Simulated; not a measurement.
A run. Input:

Input:
```yaml
crystal:
  lattice:
    - [1.4460714289, 0.8348897288, 5.3114327159]
    - [-1.4460714289, 0.8348897288, 5.3114327159]
    - [0.0, -1.6697794575, 5.3114327159]
  atoms:
    - { symbol: Li, position: [0.4131748984, 0.4131748984, 0.4131748984] }
    - { symbol: Mo, position: [0.5858573536, 0.5858573536, 0.5858573536] }
    - { symbol: N, position: [0.8433208849, 0.8433208849, 0.8433208849] }
    - { symbol: N, position: [0.9963328632, 0.9963328632, 0.9963328632] }
kpoints:
  mp_grid: { grid: [16, 16, 16] }
hamiltonian:
  xc: r2scan
  pseudopotentials: { kind: paw }
scf:
  occupations: { method: gaussian, width: 0.05 }
relax:
  f_tol: 0.01
  max_steps: 60
  cell: { stress_tol: 0.03 }
output: { eigenvalues: true }
```

Output (shortened):

```
basis.fft_grid_basis auto: the FFT boxes are laid along the combinations [[1, 0, -1], [0, 1, -1], [0, 0, 1]] of the cell's own vectors, 2.892, 2.892 and 5.568 …
Pseudopotential: Li, paw, valence charge 3
Pseudopotential: Mo, paw, valence charge 14
Pseudopotential: N, paw, valence charge 5
Functional definition: r2SCAN
Crystal: 4 atoms, lattice volume = 38.475 Å³
Basis set: ecut = 500 eV, 979 PW (Γ), FFT grids on a1−a3, a2−a3, a3, exchange–correlation on 96×96×180 points (64 copies of the dense FFT grid, shifted against one another)
Bands: 18, of which v1, the nominal top of the filled ones, is band 14 counted from 1 (13 counted from 0)
Symmetry: 6 space group operations
Space group: R3m (ITA 160), of the structure as read, at distance tolerance 3.4e-5 Å
k-points: 417 of 4096 (time reversal used)
SCF iter   1: F=—  HF=-5944.777667 eV  |F-HF|=—  |Δ(HF+E_count)|=         —  Δρ=1.63e-2  dr2=1.12e-1  dr2_τ=2.21e-1  ethr=1.77e-3  ⟨swp⟩=6.0  Hψ=36465  notcnv=0
preconditioner: auto → Kerker (q_TF=auto, 2.572 Å⁻¹)
SCF iter   2: F=—  HF=-5944.850389 eV  |F-HF|=—  |Δ(HF+E_count)|=   7.27e-2  Δρ=9.07e-3  dr2=1.09e-2  dr2_τ=6.12e-3  ethr=4.17e-4  ⟨swp⟩=2.1  Hψ=15815  notcnv=0  defer=146
SCF iter   3: F=—  HF=-5944.852321 eV  |F-HF|=—  |Δ(HF+E_count)|=   1.93e-3  Δρ=4.58e-3  dr2=4.80e-3  dr2_τ=5.13e-4  ethr=4.04e-5  ⟨swp⟩=2.1  Hψ=10808  notcnv=0  defer=146
SCF iter   4: F=—  HF=-5944.853105 eV  |F-HF|=—  |Δ(HF+E_count)|=   7.85e-4  Δρ=7.50e-4  dr2=2.31e-4  dr2_τ=2.29e-5  ethr=1.78e-5  ⟨swp⟩=2.2  Hψ=9665  notcnv=0  defer=146
SCF iter   5: F=—  HF=-5944.853176 eV  |F-HF|=—  |Δ(HF+E_count)|=   7.11e-5  Δρ=4.57e-4  dr2=1.94e-4  dr2_τ=1.26e-5  ethr=8.55e-7  ⟨swp⟩=2.1  Hψ=10369  notcnv=0  defer=146
SCF iter   6: F=—  HF=-5944.853169 eV  |F-HF|=—  |Δ(HF+E_count)|=   7.57e-6  Δρ=2.22e-4  dr2=3.88e-5  dr2_τ=2.55e-6  ethr=7.19e-7  ⟨swp⟩=1.4  Hψ=7546  notcnv=0  defer=146
SCF iter   7: F=—  HF=-5944.853165 eV  |F-HF|=—  |Δ(HF+E_count)|=   3.95e-6  Δρ=7.44e-5  dr2=2.79e-6  dr2_τ=1.15e-7  ethr=1.44e-7  ⟨swp⟩=2.6  Hψ=10235  notcnv=0  defer=146
SCF iter   8: F=—  HF=-5944.853165 eV  |F-HF|=—  |Δ(HF+E_count)|=   2.50e-8  Δρ=1.67e-5  dr2=1.46e-7  dr2_τ=5.79e-9  ethr=1.03e-8  ⟨swp⟩=2.0  Hψ=10071  notcnv=0  defer=146
SCF iter   9: F=-5944.853165 eV  HF=-5944.853165 eV  |F-HF|=2.82e-9  |Δ(HF+E_count)|=   2.81e-8  Δρ=3.83e-6  dr2=5.00e-9  dr2_τ=3.22e-10  ethr=3.70e-10  ⟨swp⟩=5.4  Hψ=25771  notcnv=0
SCF 1 converged in 9 iterations: F = -5944.853165 eV  dr2 = 5.00e-9
relax step   1: F+E_penalty+E_count = -5944.85316477 eV  Δ(F+E_penalty+E_count) = +0.000e0 eV  max|allowed force component| = 9.044e-3 eV/Å  Δτ_max = 0.0000 Å  P = -0.073 GPa  Ω = 38.475 Å³  (9 SCF iters, dr2 threshold 1.00e-7 eV, accepted)
Crystal: 4 atoms, lattice volume = 38.454 Å³
iter 1 solved again at ethr=3.63e-8 eV; its pass at ethr=3.10e-3 eV (dr2=9.80e-6 eV) is discarded
SCF iter   1: F=—  HF=-5944.853180 eV  |F-HF|=—  |Δ(HF+E_count)|=         —  Δρ=1.02e-4  dr2=9.68e-6  dr2_τ=1.98e-5  ethr=3.63e-8  ⟨swp⟩=2.1  Hψ=39660  notcnv=0
preconditioner: auto → Kerker (q_TF=auto, 2.572 Å⁻¹)
SCF iter   2: F=—  HF=-5944.853186 eV  |F-HF|=—  |Δ(HF+E_count)|=   6.25e-6  Δρ=5.02e-5  dr2=1.71e-6  dr2_τ=2.77e-7  ethr=3.58e-8  ⟨swp⟩=2.8  Hψ=12574  notcnv=0
SCF iter   3: F=—  HF=-5944.853186 eV  |F-HF|=—  |Δ(HF+E_count)|=   1.40e-7  Δρ=2.51e-5  dr2=7.64e-7  dr2_τ=2.60e-8  ethr=6.35e-9  ⟨swp⟩=1.0  Hψ=7506  notcnv=0
SCF iter   4: F=—  HF=-5944.853186 eV  |F-HF|=—  |Δ(HF+E_count)|=   1.34e-7  Δρ=1.04e-5  dr2=5.49e-8  dr2_τ=4.39e-9  ethr=2.83e-9  ⟨swp⟩=2.0  Hψ=9889  notcnv=0
SCF iter   5: F=—  HF=-5944.853186 eV  |F-HF|=—  |Δ(HF+E_count)|=  2.84e-10  Δρ=6.62e-6  dr2=3.08e-8  dr2_τ=2.59e-9  ethr=5.36e-11  ⟨swp⟩=4.8  Hψ=24413  notcnv=0
SCF iter   6: F=-5944.853186 eV  HF=-5944.853186 eV  |F-HF|=2.78e-9  |Δ(HF+E_count)|=   3.48e-9  Δρ=2.51e-6  dr2=3.81e-9  dr2_τ=3.02e-10  ethr=5.36e-11  ⟨swp⟩=2.7  Hψ=26451  notcnv=0
SCF 2 converged in 6 iterations: F = -5944.853186 eV  dr2 = 3.81e-9
relax step   2: F+E_penalty+E_count = -5944.85318575 eV  Δ(F+E_penalty+E_count) = -2.098e-5 eV  max|allowed force component| = 2.418e-3 eV/Å  Δτ_max = 0.0006 Å  P = -0.015 GPa  Ω = 38.454 Å³  energy of the carried Pulay correction = +9.320e-6 eV  (6 SCF …
Crystal: 4 atoms, lattice volume = 38.444 Å³
iter 1 solved again at ethr=2.91e-8 eV; its pass at ethr=3.10e-3 eV (dr2=7.85e-6 eV) is discarded
SCF iter   1: F=—  HF=-5944.853190 eV  |F-HF|=—  |Δ(HF+E_count)|=         —  Δρ=8.51e-5  dr2=7.89e-6  dr2_τ=1.03e-5  ethr=2.91e-8  ⟨swp⟩=2.0  Hψ=39974  notcnv=0
preconditioner: auto → Kerker (q_TF=auto, 2.572 Å⁻¹)
SCF iter   2: F=—  HF=-5944.853192 eV  |F-HF|=—  |Δ(HF+E_count)|=   2.91e-6  Δρ=4.40e-5  dr2=1.47e-6  dr2_τ=2.09e-7  ethr=2.91e-8  ⟨swp⟩=2.4  Hψ=11389  notcnv=0
SCF iter   3: F=—  HF=-5944.853192 eV  |F-HF|=—  |Δ(HF+E_count)|=   1.51e-7  Δρ=2.32e-5  dr2=8.55e-7  dr2_τ=3.18e-8  ethr=5.45e-9  ⟨swp⟩=1.1  Hψ=7610  notcnv=0
SCF iter   4: F=—  HF=-5944.853192 eV  |F-HF|=—  |Δ(HF+E_count)|=   1.57e-7  Δρ=1.09e-5  dr2=5.85e-8  dr2_τ=4.65e-9  ethr=3.17e-9  ⟨swp⟩=2.1  Hψ=9418  notcnv=0
SCF iter   5: F=—  HF=-5944.853192 eV  |F-HF|=—  |Δ(HF+E_count)|=   1.84e-9  Δρ=5.83e-6  dr2=2.27e-8  dr2_τ=1.73e-9  ethr=2.17e-10  ⟨swp⟩=2.1  Hψ=10211  notcnv=0
SCF iter   6: F=-5944.853192 eV  HF=-5944.853192 eV  |F-HF|=3.48e-9  |Δ(HF+E_count)|=   1.70e-9  Δρ=2.84e-6  dr2=4.46e-9  dr2_τ=5.58e-10  ethr=2.98e-11  ⟨swp⟩=2.7  Hψ=26817  notcnv=0
SCF 3 converged in 6 iterations: F = -5944.853192 eV  dr2 = 4.46e-9
relax step   3: F+E_penalty+E_count = -5944.85319212 eV  Δ(F+E_penalty+E_count) = -6.373e-6 eV  max|allowed force component| = 7.301e-4 eV/Å  Δτ_max = 0.0004 Å  P = -0.003 GPa  Ω = 38.444 Å³  energy of the carried Pulay correction = +1.425e-5 eV  (6 SCF …
Crystal: 4 atoms, lattice volume = 38.445 Å³
iter 1 solved again at ethr=2.10e-9 eV; its pass at ethr=3.10e-3 eV (dr2=5.66e-7 eV) is discarded
SCF iter   1: F=—  HF=-5944.853192 eV  |F-HF|=—  |Δ(HF+E_count)|=         —  Δρ=2.14e-5  dr2=5.02e-7  dr2_τ=6.84e-7  ethr=2.10e-9  ⟨swp⟩=2.1  Hψ=39999  notcnv=0
preconditioner: auto → Kerker (q_TF=auto, 2.572 Å⁻¹)
SCF iter   2: F=—  HF=-5944.853192 eV  |F-HF|=—  |Δ(HF+E_count)|=   2.68e-7  Δρ=1.18e-5  dr2=1.08e-7  dr2_τ=1.07e-8  ethr=1.86e-9  ⟨swp⟩=2.2  Hψ=11411  notcnv=0
SCF iter   3: F=—  HF=-5944.853192 eV  |F-HF|=—  |Δ(HF+E_count)|=   1.09e-8  Δρ=6.33e-6  dr2=6.39e-8  dr2_τ=3.30e-9  ethr=4.00e-10  ⟨swp⟩=2.1  Hψ=10151  notcnv=0
SCF iter   4: F=—  HF=-5944.853192 eV  |F-HF|=—  |Δ(HF+E_count)|=   1.06e-8  Δρ=2.80e-6  dr2=4.62e-9  dr2_τ=4.06e-10  ethr=2.37e-10  ⟨swp⟩=2.1  Hψ=9037  notcnv=0
SCF iter   5: F=-5944.853192 eV  HF=-5944.853192 eV  |F-HF|=7.22e-10  |Δ(HF+E_count)|=  4.09e-10  Δρ=1.57e-6  dr2=1.46e-9  dr2_τ=1.13e-10  ethr=1.17e-11  ⟨swp⟩=4.0  Hψ=25118  notcnv=0
SCF 4 converged in 5 iterations: F = -5944.853192 eV  dr2 = 1.46e-9
relax step   4: F+E_penalty+E_count = -5944.85319213 eV  Δ(F+E_penalty+E_count) = -8.694e-9 eV  max|allowed force component| = 1.128e-4 eV/Å  Δτ_max = 0.0001 Å  P = +0.001 GPa  Ω = 38.445 Å³  energy of the carried Pulay correction = +1.353e-5 eV  (5 SCF …
Crystal: 4 atoms, lattice volume = 38.445 Å³
iter 1 solved again at ethr=1.13e-7 eV; its pass at ethr=3.10e-3 eV (dr2=3.05e-5 eV) is discarded
SCF iter   1: F=—  HF=-5944.853178 eV  |F-HF|=—  |Δ(HF+E_count)|=         —  Δρ=2.92e-6  dr2=1.84e-9  dr2_τ=1.42e-9  ethr=1.13e-7  ⟨swp⟩=3.3  Hψ=57284  notcnv=0
preconditioner: auto → Kerker (q_TF=auto, 2.572 Å⁻¹)
SCF iter   2: F=—  HF=-5944.853178 eV  |F-HF|=—  |Δ(HF+E_count)|=   5.89e-7  Δρ=1.62e-6  dr2=7.20e-10  dr2_τ=1.56e-10  ethr=6.80e-12  ⟨swp⟩=3.4  Hψ=17628  notcnv=0
SCF iter   3: F=—  HF=-5944.853178 eV  |F-HF|=—  |Δ(HF+E_count)|=  7.00e-11  Δρ=8.98e-7  dr2=4.40e-10  dr2_τ=3.06e-11  ethr=2.67e-12  ⟨swp⟩=1.0  Hψ=7538  notcnv=0
SCF iter   4: F=—  HF=-5944.853178 eV  |F-HF|=—  |Δ(HF+E_count)|=  1.18e-11  Δρ=3.72e-7  dr2=5.03e-11  dr2_τ=2.85e-11  ethr=1.63e-12  ⟨swp⟩=2.4  Hψ=10298  notcnv=0
SCF iter   5: F=—  HF=-5944.853178 eV  |F-HF|=—  |Δ(HF+E_count)|=  3.64e-12  Δρ=2.10e-7  dr2=2.46e-11  dr2_τ=2.13e-12  ethr=1.00e-12  ⟨swp⟩=1.0  Hψ=7506  notcnv=0
SCF iter   6: F=-5944.853178 eV  HF=-5944.853178 eV  |F-HF|=7.28e-12  |Δ(HF+E_count)|=  5.46e-12  Δρ=1.24e-7  dr2=6.41e-12  dr2_τ=1.05e-12  ethr=1.00e-12  ⟨swp⟩=5.5  Hψ=29547  notcnv=0
SCF 5 converged in 6 iterations: F = -5944.853178 eV  dr2 = 6.41e-12
relax step   5: F+E_penalty+E_count = -5944.85317754 eV  Δ(F+E_penalty+E_count) = +1.459e-5 eV  max|allowed force component| = 9.745e-5 eV/Å  Δτ_max = 0.0000 Å  P = +0.001 GPa  Ω = 38.445 Å³  stress off target by 9.54e-4 GPa  SCF on the basis re-selected at …
basis re-selected at this cell: Δ(F+E_penalty+E_count) = +1.459e-5 eV, ΔP =  0.000 GPa vs the last step
the relaxation is at rest under the 6 symmetry operations that the run kept from its start: a minimum is not shown …
SCF converged after 6 iterations
Free energy (F): -5944.853178 eV
Harris-Foulkes:  -5944.853178 eV  (|F-HF|=7.28e-12)
Internal energy: -5944.849571 eV  (E = F + TS)
E sigma→0 (E₀):  -5944.851374 eV
Entropy (-TS):   -0.003606 eV (-0.902 meV/atom)
Fermi energy:    11.657040 eV
--- Per-component energies (eV) ---
  E_band       = -216.458033
  E_kinetic    = 724.431030
  E_local      = -1824.033328  (includes V_loc(G=0)·N_el)
  E_nonlocal   = 197.365177
  E_hartree    = 648.583511
  E_xc         = -309.302712
  E_vxc        = -441.697651  (∫ρ·V_xc dr)
  E_paw        = -3495.072785  (= ΣΔE_a)
  E_vpaw       = -197.360653  (= ΣTr[D̂ρ^β])
  E_aug_tail   = -0.000045  (compensation charges beyond the density's cutoff)
  E_vtau       = 27.670420  (kinetic-family band-sum trace: ∫τ·v_τ [+ j·A + Jᵃ·Aᵃ] dr)
  E_ewald      = -1886.540086
  E_core_change = -0.280333  (= ΣΔE_core)
  E_smearing   = -0.003606  (= −TS)
  E_closure    = 0.000000  (closes the sum)
  Σ components = -5944.853178   (vs F -5944.853178, Δ=0.00e0)
  [band-id]    e_kinetic+e_local+e_nonlocal+2·e_hartree+e_vxc+e_vpaw+e_augmentation_tail+e_vtau = -216.458030   (vs E_band -216.458033, Δ=3.82e-6)
--- Forces (eV/Å), atoms counted from 1 ---
  atom   1  Li     0.00000000     0.00000000     0.00009118
  atom   2  Mo     0.00000000     0.00000000     0.00007769
  atom   3  N      0.00000000     0.00000000    -0.00008958
  atom   4  N      0.00000000     0.00000000    -0.00010350
  max |Σ_I F_I| component: 2.42e-5 eV/Å
--- Stress (GPa, compression-positive) ---
        0.000954       0.000000       0.000000
        0.000000       0.000954       0.000000
        0.000000       0.000000       0.000420
  P = ⅓ Tr σ = 0.0008 GPa (0.008 kbar)
--- Band table (eV; the first three rows and the last of 417) ---
  k-point 0: bands = ["-51.3636", "-33.6245", "-24.7761", "-24.2604", "-24.2604", "-4.4112", "-1.9603", "5.2142", "7.9489", "7.9489", "9.7449", "9.7449", "11.7024", "13.1253", "15.8617", "15.8617", "16.2609", "16.2609"]
  k-point 1: bands = ["-51.3584", "-33.6236", "-24.7678", "-24.3011", "-24.2690", "-4.3422", "-1.9742", "5.2888", "7.8377", "8.0401", "9.5716", "9.6416", "11.7851", "13.0779", "15.8345", "15.9651", "16.1653", "16.2484"]
  k-point 2: bands = ["-51.3438", "-33.6209", "-24.7442", "-24.4160", "-24.2934", "-4.1464", "-2.0143", "5.4778", "7.5931", "8.3043", "9.1753", "9.3696", "11.8840", "12.8733", "15.8477", "15.9936", "16.0290", "16.4227"]
  k-point 416: bands = ["-51.3636", "-33.6250", "-24.7750", "-24.2604", "-24.2604", "-4.2729", "-2.2451", "5.9688", "7.9355", "7.9355", "9.7728", "9.7728", "9.9332", "14.0920", "15.9342", "15.9342", "16.1672", "16.1672"]
--- Relaxed structure (4 steps of the walk, 4 accepted, 1 SCFs on fresh bases) ---
  F+E_penalty+E_count = -5944.85317754 eV   max|allowed force component| = 9.745e-5 eV/Å   (the final SCF, on the basis selected at the relaxed cell)
  cell:  # Å, volume = 38.4450 Å³
    - [1.4458859216999775, 0.8347826261276302, 5.308612456818149]
    - [-1.4458859216999775, 0.8347826261276302, 5.308612456818149]
    - [1.2958629302807104e-19, -1.6695652522052868, 5.3086124568260065]
  atoms:
    - { symbol: Li, position: [0.41317788134870476, 0.41317788134870476, 0.4131778813487047] }
    - { symbol: Mo, position: [0.5858663493018686, 0.5858663493018686, 0.5858663493018685] }
    - { symbol: N, position: [0.8432596555859783, 0.8432596555859783, 0.8432596555859782] }
    - { symbol: N, position: [0.9963821138634483, 0.9963821138634483, 0.9963821138634482] }
```

Cost: very roughly 3 core-minutes on shared cores.

The workflow started from a Materials Project entry (that database holds measured and hypothetical structures alike); the Crystallography Open Database copy checked does not list it. Its standing as an ambient phase is unchecked. Symmetry was held in the r²SCAN relaxation; its stability against distortions is not shown here. The run is not spin-polarised. Scalar-relativistic: spin–orbit coupling is off unless named, which matters more the heavier the elements.

Potentials: the later of the program's two PAW sets.

The program is a plane-wave DFT code.
